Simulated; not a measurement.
**Property card for InPt2**

Method: DFT PBE, scalar-relativistic, plane waves, PAW.

Plane waves to 420 eV, a k mesh through Γ of 8×8×8 on the computed 6-atom cell and Gaussian smearing (0.10 eV); no spin polarisation.

The structure is relaxed at this level of theory with its symmetry kept, and needn't be the ground state of this composition.

```
In Pt
1.0
     0.00000    3.81961    3.81961
     3.81961    0.00000    3.81961
     3.81961    3.81961    0.00000
In Pt
2 4
Direct
  0.75000 0.75000 0.75000
  0.50000 0.50000 0.50000
  0.12500 0.12500 0.12500
  0.62500 0.12500 0.12500
  0.12500 0.62500 0.12500
  0.12500 0.12500 0.62500
```

(1) Formation energy from the elements' standard states (uncorrected)?

(2) Kohn–Sham band gap?

(3) Density of states at the Fermi level?

(4) Orbital (Löwdin) character within 0.5 eV of the Fermi level?

(5) Bader charge by site (e)?

Spin-orbit coupling is left out, which matters for the bands of heavy elements.

Answers

(1) -0.204 eV/atom.

(2) none (metal).

(3) 4.7 states/eV per cell.

(4) Pt 5d 67 %, In 5s 15 %, In 5p 7 %, Pt 6s 7 %.

(5) In (2 in the cell) 0.83, Pt (4 in the cell) -0.41.

Another cell of InPt2 relaxed alike, in I4/mcm, lies 88 meV/atom lower, so this cell isn't the stable form at this level.

The cell was found from a structure generator's guess, not taken from experiment. Löwdin shares on free-atom orbitals overweight diffuse shells.

Wall-clock times with 6 atoms in the input, where recorded: PBE single point, 2.2 min; PBE cell relaxation (2 runs), 45 s to 6.1 min each. They ran on one thread of AMD EPYC 7571. Launch command: `dft run input.yaml --threads 1 --pin off --max-ram 2560MiB --backend cpu --events-out ev --progress --plain --runs-dir out`. This isn't a like-for-like benchmark. The hosts were shared with other jobs. The program was a development build.
